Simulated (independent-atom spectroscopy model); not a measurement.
**X-ray reflectivity of Bi₂Se₃ / Si**

Model calculation of the specular X-ray reflectivity by Parratt recursion with Névot-Croce roughness and Henke factors; no beam divergence or background; θ is the grazing angle of incidence, not 2θ. Photon energy 8047.8 eV; layers from the top.

```
 layer  density (g/cm³)  thickness (nm)  roughness of its top (nm)
Bi₂Se₃             6.12            13.2                       0.15
    Si             2.33       substrate                       0.58
```

```tsv
θ (°)	log₁₀ R
0.1	-0.02
0.15	-0.04
0.2	-0.06
0.25	-0.13
0.3	-0.26
0.35	-0.53
0.4	-1.08
0.45	-1.95
0.5	-1.96
0.55	-1.78
0.6	-1.86
0.65	-2.15
0.7	-2.65
0.75	-3.06
0.8	-2.81
0.85	-2.65
0.9	-2.68
0.95	-2.89
1	-3.26
1.05	-3.62
1.1	-3.51
1.15	-3.31
1.2	-3.27
1.25	-3.38
1.3	-3.63
1.35	-3.94
1.4	-4.02
1.45	-3.86
1.5	-3.77
1.55	-3.80
1.6	-3.94
1.65	-4.17
1.7	-4.34
1.75	-4.31
1.8	-4.21
1.85	-4.18
1.9	-4.25
1.95	-4.39
2	-4.56
2.05	-4.62
2.1	-4.58
2.15	-4.54
2.2	-4.55
2.25	-4.63
2.3	-4.75
2.35	-4.85
2.4	-4.87
2.45	-4.85
2.5	-4.84
2.55	-4.88
2.6	-4.96
2.65	-5.04
2.7	-5.09
2.75	-5.11
2.8	-5.11
2.85	-5.13
2.9	-5.17
2.95	-5.23
3	-5.29
3.05	-5.32
```

The reflectivity stays below one half from 0.35° on. Away from its ends the grid shows 7 minima deeper than 0.02 in log₁₀ R, and log₁₀ R is -5.3 at 3.05°.
